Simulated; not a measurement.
TlF:
Space group Pbcm (No. 57); a = 5.887 Å, b = 5.278 Å, c = 4.920 Å, α = 90.00°, β = 90.00°, γ = 90.00°

```csv
atom,site,symmetry,x,y,z
Tl,4d,..m,0.7342,0.0161,0.2500
F,4d,..m,0.1401,0.0686,0.2500
```

Relaxed with LDA.

**Question.** Give the optical modes at the zone centre with their infrared and Raman activity from DFPT, LDA (plane waves, PAW).

**Answer.** Transverse frequencies, without the LO–TO term; a row sums one degenerate level.

```csv
ω (cm⁻¹),degeneracy,IR ((D/Å)²/amu),Raman (Å⁴/amu),activity
41,1,0.00,6.3,Raman
42,1,0.50,0,IR
42,1,0.00,5.5,Raman
50,1,0.00,0,silent
51,1,0.00,2.6,Raman
62,1,0.00,1.1,Raman
68,1,0.00,5.0,Raman
75,1,0.01,0,silent
99,1,0.00,32,Raman
105,1,18.93,0,IR
133,1,0.00,0,silent
135,1,15.75,0,IR
139,1,0.00,12,Raman
149,1,0.00,38,Raman
168,1,0.00,34,Raman
180,1,0.09,0,IR
184,1,0.00,20,Raman
206,1,1.38,0,IR
214,1,0.00,1.2,Raman
218,1,24.41,0,IR
223,1,0.00,44,Raman
```

**Question.** How high does the top mode go among those that the LO–TO term moves?

**Answer.** 341 cm⁻¹ for q along x, 262 cm⁻¹ for q along y, 245 cm⁻¹ for q along z.

The workflow started from a Materials Project entry (that database holds measured and hypothetical structures alike); the Crystallography Open Database files this formula in space group No. 57, but the cells were not matched. Its standing as an ambient phase is unchecked. The LDA relaxation kept the symmetry of its start; phonons on a q-mesh show no instability. A crystal of weakly bound chains computed without a dispersion correction: the cell and the soft elastic constants depend strongly on that. Spin–orbit coupling is left out wherever it is not named.

Potentials: the earlier of the program's two PAW sets. The files were generated under PBE; for other functionals the program regenerates the frozen cores, and for LDA and PBEsol the local potential too.
